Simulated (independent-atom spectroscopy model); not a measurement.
Calculated for a thin film: kinematic factor at the mean atomic weight, Rutherford cross section in the laboratory frame with L'Ecuyer screening, area = atoms × cross section. Energy loss, isotope splitting and nuclear resonances are left out, resolution is ideal, and atoms about as light as the ion give no peak. Conditions: 2 MeV ⁴He ions, scattering angle 160°.

Question: Which composition gives this spectrum?

```
energy (keV)  relative intensity
         639                0.59
         742                 2.4
        1747               100.0
```

In this model the signal per atom, relative to the largest, is 0.0176 for the peak at 639, 0.0238 for the peak at 742, 1.00 for the peak at 1747.

A. In₃NO₃
B. In₂NO₆
C. In₃N₂O
D. In₃N₂O₃

Answer: A. Assignments: 639 N, 742 O, 1747 In. Intensity over signal per atom gives N 0.59/0.0176 ≈ 33, O 2.4/0.0238 ≈ 100, In 100.0/1.00 ≈ 100, in the ratio 1 : 3 : 3.
